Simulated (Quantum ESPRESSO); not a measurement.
Field gradients of K2NaCl3 from a PBE PAW density (pw.x of a modified build of Quantum ESPRESSO, JTH datasets) with the all-electron reconstruction of Petrilli and co-workers. The input of pw.x:

```
&CONTROL
  calculation = 'scf'
  prefix = 'x'
  pseudo_dir = './pseudo'
  outdir = './out'
  tprnfor = .true.
/
&SYSTEM
  ibrav = 0
  nat = 6
  ntyp = 3
  ecutwfc = 60
  ecutrho = 240
  occupations = 'fixed'
  nbnd = 28
/
&ELECTRONS
  conv_thr = 1e-11
/
ATOMIC_SPECIES
K 39.098 K.GGA_PBE-JTH.UPF
Na 22.990 Na.GGA_PBE-JTH.UPF
Cl 35.450 Cl.GGA_PBE-JTH.UPF
CELL_PARAMETERS angstrom
    4.316709877118     0.000000000000     0.000000000000
   -2.158354938559     3.738380414352     0.000000000000
    0.000000000000     0.000000000000    10.359256600000
ATOMIC_POSITIONS crystal
K      0.333333000000     0.666667000000     0.678509719900
K      0.666666333333     0.333333666667     0.321490280100
Na    -0.000000333333     0.000000333333    -0.000000000000
Cl     0.333333000000     0.666667000000     0.142936517100
Cl     0.666666333333     0.333333666667     0.857063482900
Cl    -0.000000333333     0.000000333333     0.500000000000
K_POINTS automatic
6 6 2 0 0 0
```
The cell was made here from a computed Materials Project entry: strained by -2 % along the unique axis and by +1 % across it, atoms relaxed (PBE without dispersion, pw.x of Quantum ESPRESSO, symmetry kept). The parent is K2NaCl3 in P-3m1; whether this form has been observed was not checked. Stability against distortions was not tested.

Vzz is the sum of three terms, each taken along its main axis: the smooth valence density, the ions (nucleus and frozen core) with the augmentation charges of all other spheres, and the all-electron minus smooth density in the atom's own sphere. The split hangs on the datasets.  Cores are frozen. Against all-electron runs on small test molecules, this scheme's |Vzz| missed by +10 % on K, −3 to −9 % on Cl. Na had no test against all-electron runs.

```json
[
 {"site": "K (atoms 1, 2)", "smooth valence density": "-0.009", "ions and other spheres": "0.006", "own sphere": "(withheld)", "Vzz (a.u.)": "(withheld)"},
 {"site": "Na (atom 3)", "smooth valence density": "0.035", "ions and other spheres": "-0.030", "own sphere": "(withheld)", "Vzz (a.u.)": "(withheld)"},
 {"site": "Cl1 (atoms 4, 5)", "smooth valence density": "-0.004", "ions and other spheres": "-0.002", "own sphere": "(withheld)", "Vzz (a.u.)": "(withheld)"},
 {"site": "Cl2 (atom 6)", "smooth valence density": "-0.003", "ions and other spheres": "0.007", "own sphere": "(withheld)", "Vzz (a.u.)": "(withheld)"}
]
```

Task: What belongs in the gaps?

Result: 
- K (atoms 1, 2), own sphere: -0.038
- K (atoms 1, 2), Vzz (a.u.): -0.041
- Na (atom 3), own sphere: 0.040
- Na (atom 3), Vzz (a.u.): 0.045
- Cl1 (atoms 4, 5), own sphere: -0.092
- Cl1 (atoms 4, 5), Vzz (a.u.): -0.099
- Cl2 (atom 6), own sphere: 0.048
- Cl2 (atom 6), Vzz (a.u.): 0.051
